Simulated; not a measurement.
Given:

GaP:
```cif
data_Ga4P4
_chemical_formula_sum 'P4 Ga4'
_space_group_name_H-M_alt 'F-43m'
_space_group_IT_number 216
_space_group_name_Hall 'F -4 2 3'
_cell_length_a 5.39119
_cell_length_b 5.39119
_cell_length_c 5.39119
_cell_angle_alpha 90.000
_cell_angle_beta 90.000
_cell_angle_gamma 90.000
loop_
_atom_site_label
_atom_site_type_symbol
_atom_site_symmetry_multiplicity
_atom_site_Wyckoff_symbol
_atom_site_fract_x
_atom_site_fract_y
_atom_site_fract_z
_atom_site_occupancy
P1 P 4 c 0.25000 0.25000 0.25000 1
Ga1 Ga 4 a 0.00000 0.00000 0.00000 1
```
(The calculation used a cell of 2 atoms; values per cell refer to that cell.)

This is the LDA-relaxed structure.

Problem. All from DFT-LDA with PAW potentials, unless another level is named. Give the static dielectric constant ε0 (ions relaxed, cell fixed).

Solution. 12.5.

Problem. Give the Born charges (a third of the trace).

Solution. P -2.05, Ga +2.05 e.

Problem. Predict the magnitude of the largest static χ(2) component (electronic, ions clamped).

Solution. 100 pm/V.

The cell was relaxed with LDA under the symmetry of its start; phonons on a q-mesh show no instability. Spin–orbit coupling is left out wherever it is not named.

Potentials: the later of the program's two PAW sets.
